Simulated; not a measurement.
A starting guess for Se:

```
CELL_PARAMETERS angstrom
      4.36620     0.00000     0.00000
     -2.18310     3.78124     0.00000
      0.00000     0.00000     4.95360
ATOMIC_POSITIONS crystal
  Se 0.22540 0.00000 0.83333
  Se 0.00000 0.22540 0.16667
  Se 0.77460 0.77460 0.50000
```

### Question
What pressure and largest force component does plane-wave PAW r²SCAN+D4 find here?

### Answer
0.6 GPa and 0.05 eV/Å.

### Question
Cell and atoms are relaxed under the start's symmetry. What changes?

### Answer
The volume grows by 1.1 % and the energy changes by -1 meV/atom; space group P3_121. Structure at the end of this first relaxation, on a coarse k-mesh:
```
CELL_PARAMETERS angstrom
      4.36442     0.00000     0.00000
     -2.18221     3.77970     0.00000
      0.00000     0.00000     5.01196
ATOMIC_POSITIONS crystal
  Se 0.22439 0.00000 0.83333
  Se 0.00000 0.22439 0.16667
  Se 0.77561 0.77561 0.50000
```

Symmetry was held in the r²SCAN+D4 relaxation.

Potentials: the later of the program's two PAW sets.
